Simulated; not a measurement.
Mg2Ge (anti-fluorite)

```yaml
crystal:
  lattice:
    - [0.00000, 3.21062, 3.21062]
    - [3.21062, 0.00000, 3.21062]
    - [3.21062, 3.21062, 0.00000]
  atoms:
    - { symbol: Ge, position: [0.00000, 0.00000, 0.00000] }
    - { symbol: Mg, position: [0.25000, 0.25000, 0.25000] }
    - { symbol: Mg, position: [0.75000, 0.75000, 0.75000] }
```

The atoms are displaced by Q × the pattern below (from a DFPT mode at Γ, largest move 1; Q in Å), at fixed cell. It is one choice among 3 degenerate patterns.

| atom | x | y | z |
|---|---|---|---|
| Ge1 | 0.000 | 0.000 | -0.669 |
| Mg2 | 0.000 | 0.000 | 1.000 |
| Mg3 | 0.000 | 0.000 | 1.000 |

Calculation: PBE (plane waves to 420 eV, PAW, scalar-relativistic). k mesh 9×9×9 (Γ-centred), Fermi-Dirac smearing 0.05 eV. Energies are smeared free energies. Mg2Ge was relaxed with its symmetry unable to fall. The zero of ΔE is the undisplaced structure.

```csv
Q (Å),ΔE (meV/cell)
-0.1000,64.3
-0.0833,withheld
-0.0667,28.6
-0.0500,16.1
-0.0333,7.2
-0.0167,1.8
0.0000,0.0
0.0167,1.8
0.0333,7.2
0.0500,16.1
0.0667,28.6
0.0833,withheld
0.1000,64.3
```

### Question
Fit an even polynomial form (powers 2, 4) to the given rows and predict ΔE at Q = 0.0833.

### Answer
Least squares on the 11 given rows: ΔE = (6440)·Q² + (-1030)·Q⁴, in meV/cell with Q in Å; root-mean-square residual 0.03 meV/cell. At 0.0833 the fit gives 44.6 meV/cell; the calculation gives 44.7 meV/cell, so the interpolation is off by -0.1 (-0.2 %). The quadratic term alone would give 44.7 meV/cell.

(For displaced atoms, the force is minus the slope of the energy, and its curvature is a force constant, which sets phonon frequencies.)
